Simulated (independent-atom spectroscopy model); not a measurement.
## X-ray reflectivity of AlN / Si

Calculated: specular X-ray reflectivity by Parratt recursion with Névot-Croce roughness and Henke factors; no beam divergence or background; θ is the grazing angle of incidence, not 2θ. Photon energy 6930.3 eV; layers from the top.

```tsv
layer	density (g/cm³)	thickness (nm)	roughness of its top (nm)
AlN	3.16	2.06	0.55
Si	2.33	substrate	0.19
```

(θ (°), log₁₀ R): (0.100, -0.01), (0.150, -0.01), (0.200, -0.03), (0.250, -0.08), (0.300, -0.91), (0.350, -1.34), (0.400, -1.63), (0.450, -1.87), (0.500, -2.06), (0.550, -2.23), (0.600, -2.38), (0.650, -2.52), (0.700, -2.64), (0.750, -2.76), (0.800, -2.87), (0.850, -2.97), (0.900, -3.07), (0.950, -3.17), (1.000, -3.26), (1.050, -3.36), (1.100, -3.45), (1.150, -3.54), (1.200, -3.63), (1.250, -3.72), (1.300, -3.81), (1.350, -3.90), (1.400, -3.99), (1.450, -4.09), (1.500, -4.18), (1.550, -4.28), (1.600, -4.38), (1.650, -4.48), (1.700, -4.58), (1.750, -4.69), (1.800, -4.80), (1.850, -4.92), (1.900, -5.04), (1.950, -5.17), (2.000, -5.30), (2.050, -5.45), (2.100, -5.60), (2.150, -5.77), (2.200, -5.95), (2.250, -6.15), (2.300, -6.38), (2.350, -6.65), (2.400, -6.97), (2.450, -7.35), (2.500, -7.71), (2.550, -7.68)

The reflectivity stays below one half from 0.3° on. Away from its ends the grid shows 1 minimum deeper than 0.02 in log₁₀ R, and log₁₀ R is -7.7 at 2.55°.
